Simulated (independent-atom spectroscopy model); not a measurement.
## X-ray reflectivity of MoSe₂ / GaN

Simulated: specular X-ray reflectivity by Parratt recursion with Névot-Croce roughness and Henke factors; no beam divergence or background; θ is the grazing angle of incidence, not 2θ. Photon energy 6930.3 eV; layers from the top.

| layer | density (g/cm³) | thickness (nm) | roughness of its top (nm) |
| --- | --- | --- | --- |
| MoSe₂ | 6.12 | 36 | 0.16 |
| GaN | 6.15 | substrate | 0.23 |

| θ (°) | log₁₀ R |
| --- | --- |
| 0.08 | -0.01 |
| 0.11 | -0.02 |
| 0.14 | -0.02 |
| 0.17 | -0.03 |
| 0.2 | -0.03 |
| 0.23 | -0.04 |
| 0.26 | -0.05 |
| 0.29 | -0.06 |
| 0.32 | -0.08 |
| 0.35 | -0.11 |
| 0.38 | -0.23 |
| 0.41 | -0.59 |
| 0.44 | -0.94 |
| 0.47 | -1.09 |
| 0.5 | -1.32 |
| 0.53 | -1.47 |
| 0.56 | -1.56 |
| 0.59 | -1.72 |
| 0.62 | -1.87 |
| 0.65 | -1.92 |
| 0.68 | -2.00 |
| 0.71 | -2.13 |
| 0.74 | -2.24 |
| 0.77 | -2.28 |
| 0.8 | -2.33 |
| 0.83 | -2.44 |
| 0.86 | -2.54 |
| 0.89 | -2.57 |
| 0.92 | -2.61 |
| 0.95 | -2.69 |
| 0.98 | -2.80 |
| 1.01 | -2.84 |
| 1.04 | -2.85 |
| 1.07 | -2.91 |
| 1.1 | -3.00 |
| 1.13 | -3.07 |
| 1.16 | -3.07 |
| 1.19 | -3.10 |
| 1.22 | -3.18 |
| 1.25 | -3.26 |
| 1.28 | -3.28 |
| 1.31 | -3.28 |
| 1.34 | -3.33 |
| 1.37 | -3.42 |
| 1.4 | -3.47 |
| 1.43 | -3.47 |
| 1.46 | -3.48 |
| 1.49 | -3.55 |
| 1.52 | -3.63 |
| 1.55 | -3.65 |

The reflectivity stays below one half from 0.41° on. Away from its ends the grid shows no minima deeper than 0.02 in log₁₀ R, and log₁₀ R is -3.6 at 1.55°.
